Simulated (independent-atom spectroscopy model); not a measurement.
Angle-resolved photoemission from 0.65 nm PbS on Si

Simulated: angle-resolved photoelectron peak ratio of a uniform film on a substrate, with effective attenuation lengths from TPP-2M inelastic mean free paths (nominal band gaps) corrected for elastic scattering by the single-scattering albedo, Dirac-Hartree-Slater cross sections, magic-angle geometry in the dipole approximation. Angles are from the surface normal. Film PbS (6.73 g/cm³) on Si (2.33 g/cm³), photon energy 1486.7 eV, peaks Pb 4d5/2 (film) and Si 2s (substrate).

Attenuation lengths: 1.92 nm for the film peak in the film, 2.29 nm for the substrate peak in the film and 2.75 nm in the substrate.

The ratio is R = R∞·[1 − exp(−d/(L_f cos θ))]/exp(−d/(L_s cos θ)), with L_f and L_s the first two lengths and R∞ = 3.244 the ratio of the bulk signals, which holds the third.

```tsv
emission angle (°)	film/substrate ratio
0	1.23
10	1.26
20	1.32
30	1.45
40	1.68
45	1.84
50	2.06
55	2.37
```
